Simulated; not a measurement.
In DFT-PBEsol with PAW potentials, VSe2 in the CdI2 type structure (P-3m1) relaxes to a = 3.276 Å, c = 6.138 Å. V has 6 nearest neighbours from 2.46 Å (octahedral); Se has 3 nearest neighbours from 2.46 Å (trigonal pyramidal). Against the elements it lies at -0.73 eV/atom, with no fitted shifts.

Electronic character: metallic (no gap). Gap from PBEsol with spin–orbit coupling: none (metallic). The magnetic state found is non-magnetic (starting moments vanished).

The relaxed-ion elastic constants in GPa are C11 = 151, C12 = 31.7, C13 = 18.3, C14 = -5.9, C33 = 29.9, C44 = 15.3. The elastic constants imply a Debye temperature near 266 K. The highest mode at Γ lies at 357 cm⁻¹.

The first step of the workflow began from a Materials Project structure, measured or hypothetical; the Crystallography Open Database files this formula in space group No. 164, but the cells were not matched. Its standing as an ambient phase is unchecked. Symmetry was held in the PBEsol relaxation; of distortions, only those at the zone centre were tested. The workflow began spin-polarised and lost its moments. The cell computed holds one magnetic atom, so no antiferromagnetic order was within reach. A crystal of weakly bound layers computed without a dispersion correction: the cell and the soft elastic constants depend strongly on that. As this level gives no gap, shear constants depend on the k-mesh and smearing (Fermi–Dirac, 0.1 eV here). As this level gives no gap, phonon frequencies hold no LO–TO term and depend on the k-mesh and smearing (Fermi–Dirac, 0.1 eV here). The references are the lowest solids computed at this level, not always the standard phases. Scalar-relativistic: spin–orbit coupling is off unless named, which matters more the heavier the elements.

Potentials: the later of the program's two PAW sets.
